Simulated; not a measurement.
**Fields on a plane of CuI (space group P4/nmm)**

```
CELL_PARAMETERS angstrom
      4.05520     0.00000     0.00000
      0.00000     4.05520     0.00000
      0.00000     0.00000     6.35021
ATOMIC_POSITIONS crystal
  Cu 0.50000 0.50000 0.00000
  Cu 0.00000 0.00000 0.00000
  I  0.50000 0.00000 0.26655
  I  0.00000 0.50000 0.73345
```

The slice is a (001) plane (indices of the conventional cell) through the point (0.000, 0.500, 0.734) (fractional), spanned by u = [100] and v = [010] in vectors of this cell: u (4.06 Å) and v (4.06 Å, at 90° to u). It covers one period; positions are fractions (u, v).

Atoms on it: I at (0.00, 0.00).

Calculation: r2SCAN+rVV10 (plane waves to 500 eV, PAW, scalar-relativistic). k mesh 8×8×5. These are valence fields of a PAW run, semicore shells included where kept as valence: close to a nucleus they are smooth pseudo fields. CuI is run without spin polarisation. CuI was relaxed with its symmetry unable to fall. Spin-orbit coupling is left out, though I is heavy. This structure of CuI comes from the Materials Project and wasn't matched to a measured cell, so whether it has been observed is unchecked; the measured ambient cells at hand have space group No. 156 or 216.

```tsv
v \ u	0.00	0.11	0.21	0.32	0.43	0.54	0.64	0.75	0.86	0.96
0.93	x	0.34	0.63	0.69	0.20	0.11	0.57	0.67	0.49	x
0.86	0.42	0.55	0.66	0.65	0.16	0.09	0.50	0.70	0.60	0.44
0.79	0.62	0.65	0.71	0.53	0.11	0.07	0.37	0.71	0.66	0.63
0.71	0.71	0.71	0.65	0.35	0.06	0.04	0.22	0.57	0.71	0.71
0.64	0.60	0.54	0.37	0.14	0.03	0.02	0.09	0.30	0.50	0.59
0.57	0.22	0.18	0.11	0.05	0.02	0.01	0.03	0.09	0.16	0.21
0.50	0.09	0.08	0.05	0.03	0.01	0.01	0.02	0.04	0.07	0.09
0.43	0.22	0.18	0.11	0.05	0.02	0.01	0.03	0.09	0.16	0.21
0.36	0.60	0.54	0.37	0.14	0.03	0.02	0.09	0.30	0.50	0.59
0.29	0.71	0.71	0.65	0.35	0.06	0.04	0.22	0.57	0.71	0.71
0.21	0.62	0.65	0.71	0.53	0.11	0.07	0.37	0.71	0.66	0.63
0.14	0.42	0.55	0.66	0.65	0.16	0.09	0.50	0.70	0.60	0.44
0.07	x	0.34	0.63	0.69	0.20	0.11	0.57	0.67	0.49	x
0.00	x	x	0.62	0.70	0.22	0.12	0.60	0.66	0.42	x
```

Values: electron localisation function (ELF). Points within 0.5 Å of a nucleus are blanked (x), as the pseudised field means little there.

```
|9998765544332222233445567899|
|9998765544332222233445567899|
|9887665544332222233445566788|
|8776655443322222223344556677|
|6666555443322212223344555666|
|5555554433222111222334455555|
|5555444332221111122233444555|
|4444443322211111112223344444|
|4444333222111000111222333444|
|3333332221110000011122233333|
|3333222211100000001112222333|
|2222222111000000000111222222|
|2222221110000000000011122222|
|2222211110000000000011112222|
|2222221110000000000011122222|
|2222222111000000000111222222|
|3333222211100000001112222333|
|3333332221110000011122233333|
|4444333222111000111222333444|
|4444443322211111112223344444|
|5555444332221111122233444555|
|5555554433222111222334455555|
|6666555443322212223344555666|
|8776655443322222223344556677|
|9887665544332222233445566788|
|9998765544332222233445567899|
|9998765544332222233445567899|
|9999865544332222233445568999|
```
Scale: ten equal steps from -1.95 (start of '0') to 1.28 (end of '9'), in the order '0123456789'. Values: log₁₀ of the valence density in e/Å³. The map has 28 points along u (one character each, u = 0 at the left) and 28 along v (v = 0 in the bottom row). The scale is logarithmic, as a density can span decades between atoms and voids.
